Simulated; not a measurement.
# TiO2, first-principles data

TiO₂:
```
TiO2
1.0
    5.84892     0.00000     0.00000
    0.00000     3.67791     0.00000
    0.00000     0.00000     8.95332
Ti O
4 8
Direct
  0.49441   0.25000   0.86469
  0.50559   0.75000   0.13531
  0.00559   0.75000   0.36469
  0.99441   0.25000   0.63531
  0.45640   0.75000   0.91831
  0.54360   0.25000   0.08169
  0.04360   0.25000   0.41831
  0.95640   0.75000   0.58169
  0.75123   0.25000   0.76336
  0.24877   0.75000   0.23664
  0.74877   0.75000   0.26336
  0.25123   0.25000   0.73664
```

Space group Pnma (No. 62); conventional cell a = 5.849 Å, b = 3.678 Å, c = 8.953 Å, α = β = γ = 90.00°.

Method: plane-wave PAW LDA. The cell and atoms are relaxed at this level. Other levels are named where they apply.

### Cell and energy

```
Property                                                      Result
-----------------------------------------------------  -------------
Volume per atom                                             16.05 Å³
Density                                                   2.75 g/cm³
Formation energy from the elements (no fitted shifts)  -3.11 eV/atom
```

### Electronic structure

```
Quantity                                                                                                                                    Result
----------------------------------------  --------------------------------------------------------------------------------------------------------
Band gap                                                                                                                        3.16 eV (indirect)
Valence-band maximum                      on the Y–Γ line, 34 % of the way from Y (k = 0.000, 0.328, 0.000 in fractions of the reciprocal vectors)
Conduction-band minimum                                                                                                                       at Γ
Smallest direct gap on the standard path                                                                                                   3.35 eV
Electron effective mass                                                                                         1.1, 1.9, 12 mₑ (principal values)
```

### Dielectric response

```
Property                                                                            Value
--------------------------------------------------------  -------------------------------
Electronic dielectric constant ε∞ (DFPT)                  4.35 (xx), 4.40 (yy), 4.28 (zz)
Static dielectric constant ε0 (ions relaxed, cell fixed)  10.5 (xx), 16.0 (yy), 11.1 (zz)
Born charges (a third of the trace)                          Ti +5.35, O -2.71 to -2.64 e
```

### Phonons

```
Property                                                                   Value
--------------------------------------------------  ----------------------------
Highest zone-centre frequency (without LO–TO term)                     1026 cm⁻¹
Zone-centre stability                                     no imaginary mode at Γ
Dynamical stability on the path                     stable (no imaginary branch)
Zero-point energy                                                  74.3 meV/atom
Vibrational entropy at 300 K                             18.5 J/(K·mol of atoms)
```

The first step of the workflow began from a Materials Project structure, measured or hypothetical; the Crystallography Open Database files this formula in space group No. 62, but the cells were not matched. It is not the phase usual at ambient conditions (space group No. 61, 136, 141). The LDA relaxation kept the symmetry of its start. The run is not spin-polarised. The references are the lowest solids computed at this level, not always the standard phases (solids in place of the gases).

Potentials: the later of the program's two PAW sets.
